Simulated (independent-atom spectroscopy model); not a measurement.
**DyCdCu: ion backscattering**

Material: DyCdCu, density 9.153 g/cm³ (from a DFT-relaxed cell). Calculated for a thin film: kinematic factor at the mean atomic weight, Rutherford cross section in the laboratory frame with L'Ecuyer screening, area = atoms × cross section. Energy loss, isotope splitting and nuclear resonances are left out, resolution is ideal, and atoms about as light as the ion give no peak.

Conditions: 3 MeV ⁷Li ions, scattering angle 120°.

```tsv
energy (keV)	assignment	relative intensity	kinematic factor	cross section (b/sr)
2151	Cu	19.3	0.7169	1.90
2487	Cd	53.0	0.8290	5.24
2635	Dy	100.0	0.8784	9.88
```

Q: How do the shares of the listed intensity compare with the atomic fractions?

A: Dy: 58.0 % of the intensity, 33.3 % of the atoms; Cd: 30.8 % of the intensity, 33.3 % of the atoms; Cu: 11.2 % of the intensity, 33.3 % of the atoms. The Rutherford cross section grows roughly as Z².
